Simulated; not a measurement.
antiAuCu3-structured Ra3Mn

The computed numbers are results of PBEsol, scalar-relativistic (collinear spin) in a plane-wave PAW code at 600 eV, Γ-centred 6×6×6 mesh, 0.05 eV Gaussian smearing; PAW files: the program's generated set soft_2.

```cif
data_structure
_symmetry_space_group_name_H-M 'P 1'
_symmetry_Int_Tables_number 1
_cell_length_a 5.7234
_cell_length_b 5.7234
_cell_length_c 5.7234
_cell_angle_alpha 90.000
_cell_angle_beta 90.000
_cell_angle_gamma 90.000
_cell_volume 187.48
loop_
_atom_site_label
_atom_site_type_symbol
_atom_site_fract_x
_atom_site_fract_y
_atom_site_fract_z
_atom_site_occupancy
Ra1 Ra 0.00000 0.50000 0.50000 1
Ra2 Ra 0.50000 0.50000 0.00000 1
Ra3 Ra 0.50000 0.00000 0.50000 1
Mn1 Mn 0.00000 0.00000 0.00000 1
```

The structure was built from a prototype; whether the compound forms in it isn't claimed.

Magnetic state: ferromagnetic, site spin moments Ra -0.10; Mn 4.55 μB.

The cell above was scaled in volume, its shape and atoms being fixed by the lattice's symmetry. Energies are counted from the cell above.

```csv
V (Å³/atom),ΔE (meV/atom),P (GPa),largest moment (μB)
45.00,2.5,0.44,4.49
45.93,0.7,0.22,4.52
46.87,0.0,0.01,4.55
47.81,?,?,?
48.75,1.7,-0.30,4.64
```

Fill in the withheld row.

ΔE (meV/atom): 0.5, P (GPa): -0.17, largest moment (μB): 4.58.

Can a bulk modulus be trusted from these points?

No. The energies are smooth (scatter 0.02 meV/atom), but the fit's B0′ of 10.5 is out of the usual range: the curve is too flat or too lopsided over this range, as for soft or weakly bound crystals, and a third-order form can't fix it.

The moment grows with the volume: wider spacing narrows the bands, and exchange then polarises them more fully.

No spin–orbit coupling, a notable omission for heavy elements. The run wasn't fully tested for a lower electronic state. Site moments are of spin, integrated over atomic spheres. No antiparallel order was tried. The run is a metal.

Time and hardware: 5 of the runs behind this (inputs of 4 atoms) took 33 to 87 s of wall time each (median 34 s), on 4 threads (processor not recorded). The program was a development build.
